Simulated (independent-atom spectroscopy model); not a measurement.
Simulated ion backscattering from a thin film (Rutherford cross sections with L'Ecuyer screening, mean atomic weights, no energy loss or resonances); ideal resolution, and atoms about as light as the ion give no peak. Conditions: 2 MeV ⁴He ions, scattering angle 170°.

**Question.** Which composition gives this spectrum?

```
energy (keV)  relative intensity
         623                 2.0
        1472                81.3
        1722               100.0
```

In this model the signal per atom, relative to the largest, is 0.0198 for the peak at 623, 0.271 for the peak at 1472, 1.00 for the peak at 1722.

A. Cr₂Pd₂N₃
B. Cr₃PdN
C. Cr₂Pd₃N
D. Cr₂Pd₂N

**Answer.** B. Assignments: 623 N, 1472 Cr, 1722 Pd. Intensity over signal per atom gives N 2.0/0.0198 ≈ 100, Cr 81.3/0.271 ≈ 300, Pd 100.0/1.00 ≈ 100, in the ratio 1 : 3 : 1.
